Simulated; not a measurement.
**Data sheet: SiW (DFT)**

SiW:
```cif
data_SiW
_chemical_formula_sum 'Si1 W1'
_space_group_name_H-M_alt 'P 1'
_space_group_IT_number 1
_cell_length_a 3.53430
_cell_length_b 3.53430
_cell_length_c 3.53430
_cell_angle_alpha 60.000
_cell_angle_beta 60.000
_cell_angle_gamma 60.000
loop_
_space_group_symop_operation_xyz
  'x, y, z'
loop_
_atom_site_label
_atom_site_type_symbol
_atom_site_fract_x
_atom_site_fract_y
_atom_site_fract_z
_atom_site_occupancy
Si1 Si 0.00000 0.00000 0.00000 1
W1 W 0.50000 0.50000 0.50000 1
```

Space group Fm-3m (No. 225), rock salt; conventional cell a = 4.998 Å, b = 4.998 Å, c = 4.998 Å, α = 90.00°, β = 90.00°, γ = 90.00°.

Method: r²SCAN in a plane-wave PAW code. Structure relaxed to zero pressure with the same functional. Other levels are named where they apply.

### Cell and energy

```json
{
 "volume_per_atom": "15.61 Å³",
 "density": "11.27 g/cm³",
 "Formation energy from the elements (no fitted shifts)": "0.65 eV/atom"
}
```

### Electronic structure

```json
{
 "electronic_character": "metallic (no gap)",
 "Density of states at the Fermi level": "0.82 states/eV per atom (mean over ±0.08 eV)"
}
```

### Mechanics

```json
{
  "Bulk modulus (Birch–Murnaghan fit)": "199 GPa",
  "Pressure derivative B′": "4.1",
  "Elastic constants (relaxed ions, GPa)": "C11 = 463, C12 = 66.1, C44 = 5.8",
  "mechanical_stability": "stable (all eigenvalues of C positive)"
}
```

The cell is a constructed one: a structure type filled with these elements; neither database checked (COD, Materials Project) lists it. Its standing as an ambient phase is unchecked. The cell was relaxed with r²SCAN under the symmetry of its start; whether a distortion lowers the energy is not shown. The run is not spin-polarised. As this level gives no gap, shear constants depend on the k-mesh and smearing (Fermi–Dirac, 0.1 eV here). The references are the lowest solids computed at this level, not always the standard phases. Spin–orbit coupling is left out wherever it is not named.

Potentials: the later of the program's two PAW sets.
